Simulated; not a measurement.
# AcSb (rocksalt structure)

Level of theory: DFT, r²SCAN, scalar-relativistic, no spin polarisation; plane waves to 600 eV with PAW datasets, 10×10×10 k-mesh, Gaussian smearing of 0.05 eV; PAW files: the program's generated set soft_2.

```yaml
crystal:
  lattice:
    - [0.00000, 3.40284, 3.40284]
    - [3.40284, 0.00000, 3.40284]
    - [3.40284, 3.40284, 0.00000]
  atoms:
    - { symbol: Ac, position: [0.50000, 0.50000, 0.50000] }
    - { symbol: Sb, position: [0.00000, 0.00000, 0.00000] }
```

The start was a prototype's sites filled with these elements, not a measured cell.

The cell is relaxed to zero pressure at this level.

The cell has space group Fm-3m (read at 0.01 Å). In it the stress is 0.00, 0.00, 0.00, 0.00, 0.00, 0.00 GPa and the largest force component 0.000 eV/Å. Each change below starts from this cell, without further relaxation. Stress is in GPa, positive in compression, in the order xx, yy, zz, yz, xz, xy; energies are counted from the cell above.

One atom was moved along a Cartesian axis, and these forces appeared. Which atom, and about how far?
| atom | Fx (eV/Å) | Fy | Fz |
| --- | --- | --- | --- |
| Ac1 | 0.000 | -0.363 | 0.000 |
| Sb2 | 0.000 | 0.363 | 0.000 |

Atom 1 (Ac) is moved by 0.12 Å along y; the energy changes by 20.8 meV per cell. Moving the other atom the opposite way is the same thing.

A single strain component, atoms carried along, gave the stress -0.01, 0.00, 0.00, 0.43, 0.00, 0.00. Which component, and about how large?

An engineering strain of -2 % in yz; the energy changes by 2.1 meV per cell.

All atoms and the cell are disturbed at random:
```xyz
2
Lattice="-0.0096 3.3673 3.3418 3.3591 -0.0153 3.3475 3.4043 3.4182 -0.0605" Properties=species:S:1:pos:R:3 pbc="T T T"
Ac    3.3428    3.3798    3.1886
Sb    0.0341    0.0053    0.1258
```
Give the energy change, the stress and the forces.

128.8 meV per cell; stress 0.52, -0.14, 4.24, 0.33, 0.05, -0.25 GPa. The gap on the mesh goes from 0.10 eV (close to the smearing width) to 0.27 eV.
```
atom  Fx (eV/Å)      Fy      Fz
 Ac1      0.178   0.011   1.028
 Sb2     -0.178  -0.011  -1.028
```

Spin–orbit coupling, which matters for such heavy elements, is left out. Spin–orbit coupling shifts the heavy anion's p levels by more than this gap and may close it.

Timing: 4 timed runs behind this (r2SCAN single point; inputs of 2 atoms) took 42 s to 3.1 min of wall time each, on 2 threads of Arm Neoverse N1. Launch command: `dft run input.yaml --threads 2 --pin off --max-ram 3072MiB --backend cpu --events-out ev --progress --plain --runs-dir out`. The hosts were shared with other jobs. The program was a development build.
